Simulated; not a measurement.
Input:

ZnPd:
Space group P4/mmm (No. 123); a = b = 2.875 Å, c = 3.368 Å, α = β = γ = 90.00°

| atom | site | symmetry | x | y | z |
|---|---|---|---|---|---|
| Zn | 1d | 4/mmm | 0.5000 | 0.5000 | 0.5000 |
| Pd | 1a | 4/mmm | 0.0000 | 0.0000 | 0.0000 |

This is the r²SCAN-relaxed structure.

Question: All from r²SCAN in a plane-wave PAW code, unless another level is named. Give the density of states at the Fermi level.

Answer: 0.20 states/eV per atom (mean over ±0.08 eV).

Question: What about the formation energy from the elements (no fitted shifts)?

Answer: -0.60 eV/atom.

The first step of the workflow began from a Materials Project structure, measured or hypothetical; the Crystallography Open Database files this formula in space group No. 123, but the cells were not matched. Its standing as an ambient phase is unchecked. The r²SCAN relaxation kept the symmetry of its start; its stability against distortions is not shown here. No spin polarisation was allowed. Axis ratios of metals converge slowly with the k-mesh, so a and c are less sure than the volume. The references are the lowest solids computed at this level, not always the standard phases. Scalar-relativistic: spin–orbit coupling is off unless named, which matters more the heavier the elements.

Potentials: the later of the program's two PAW sets.
